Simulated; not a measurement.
CsBrF in space group I4/mmm (No. 139; Cs on 4e, Br on 4e, F on 4e) under volume change, DFT-r²SCAN with PAW potentials, shape and atoms relaxed at each volume.

```json
[
 {"V (Å³/atom)": "28.083", "E − E(relaxed) (meV/atom)": "18.8", "P (GPa)": "2.40", "gap on the k-mesh (eV)": "2.94"},
 {"V (Å³/atom)": "29.009", "E − E(relaxed) (meV/atom)": "7.8", "P (GPa)": "1.44", "gap on the k-mesh (eV)": "2.92"},
 {"V (Å³/atom)": "29.935", "E − E(relaxed) (meV/atom)": "1.8", "P (GPa)": "0.66", "gap on the k-mesh (eV)": "2.91"},
 {"V (Å³/atom)": "30.860", "E − E(relaxed) (meV/atom)": "0.0", "P (GPa)": "0.00", "gap on the k-mesh (eV)": "2.89"},
 {"V (Å³/atom)": "31.786", "E − E(relaxed) (meV/atom)": "1.6", "P (GPa)": "-0.53", "gap on the k-mesh (eV)": "2.87"},
 {"V (Å³/atom)": "32.712", "E − E(relaxed) (meV/atom)": "5.9", "P (GPa)": "-0.95", "gap on the k-mesh (eV)": "2.87"}
]
```

Q: What does a third-order Birch–Murnaghan fit give for V₀, B₀ and B′?

A: V₀ = 30.87 Å³/atom, B₀ = 19.4 GPa, B′ = 5.7.

The first step of the workflow began from a Materials Project structure, measured or hypothetical; the Crystallography Open Database copy checked does not list it. Whether it is the stable phase at ambient conditions was not checked. The r²SCAN relaxation kept the symmetry of its start; its stability against distortions is not shown here. Spin–orbit coupling is left out wherever it is not named.

Potentials: the later of the program's two PAW sets.
